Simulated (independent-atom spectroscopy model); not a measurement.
Simulated: specular X-ray reflectivity by Parratt recursion with Névot-Croce roughness and Henke factors; no beam divergence or background; θ is the grazing angle of incidence, not 2θ. Photon energy 8047.8 eV (λ = 1.5406 Å).

Task: A film of AlN lies on GaN (density 6.15 g/cm³, roughness 0.9 nm). What thickness, density and surface roughness give this curve?

```tsv
θ (°)	log₁₀ R
0.1	0.00
0.15	-0.01
0.2	-0.01
0.25	-0.03
0.3	-0.11
0.35	-0.65
0.4	-1.09
0.45	-1.66
0.5	-2.84
0.55	-2.95
0.6	-2.39
0.65	-2.36
0.7	-2.62
0.75	-3.17
0.8	-4.04
0.85	-3.52
0.9	-3.24
0.95	-3.26
1	-3.50
1.05	-3.97
1.1	-4.35
1.15	-4.09
1.2	-3.93
1.25	-3.96
1.3	-4.17
1.35	-4.50
1.4	-4.70
1.45	-4.60
1.5	-4.52
1.55	-4.57
1.6	-4.73
1.65	-4.94
1.7	-5.07
1.75	-5.06
1.8	-5.05
1.85	-5.10
1.9	-5.22
1.95	-5.36
2	-5.46
2.05	-5.50
```

Result: The curve was made with thickness 14.5 nm, density 3.08 g/cm³ and roughness 0.42 nm. In a fit the fringe spacing fixes the thickness, the fringe contrast the density (the film is lighter than the substrate, whose critical angle can dominate), and the decay at high angle the roughness. Three successive clear minima on this grid, from 1.1° to 1.7°, give λ/(2Δsin θ) ≈ 15 nm without a refraction correction.
